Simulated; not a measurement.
AlCl₃ in space group C2/m (No. 12; Al on 4g, Cl on 4i, Cl on 8j) under volume change, plane-wave PAW LDA, shape and atoms relaxed at each volume.

| V (Å³/atom) | E − E(relaxed) (meV/atom) | P (GPa) |
|---|---|---|
| 19.108 | [?] | [?] |
| 19.738 | [?] | [?] |
| 20.368 | 1.3 | 0.70 |
| 20.998 | 0.0 | 0.00 |
| 21.628 | 1.0 | -0.46 |
| 22.258 | 3.5 | -0.75 |
| 22.888 | 6.7 | -0.87 |

**Question.** Complete the blanks.

**Answer.** 
- 19.738, E − E(relaxed) (meV/atom): 5.9
- 19.738, P (GPa): 1.66
- 19.108, E − E(relaxed) (meV/atom): 14.8
- 19.108, P (GPa): 2.92

**Question.** What does a third-order Birch–Murnaghan fit give for V₀, B₀ and B′?

**Answer.** V₀ = 21.01 Å³/atom, B₀ = 18.4 GPa, B′ = 11.9.

The workflow started from a Materials Project entry (that database holds measured and hypothetical structures alike); the Crystallography Open Database files this formula in space group No. 12, but the cells were not matched. Whether it is the stable phase at ambient conditions was not checked. Symmetry was held in the LDA relaxation; phonons on a q-mesh show no instability. A crystal of weakly bound layers computed without a dispersion correction: the cell and the soft elastic constants depend strongly on that.

Potentials: the later of the program's two PAW sets.
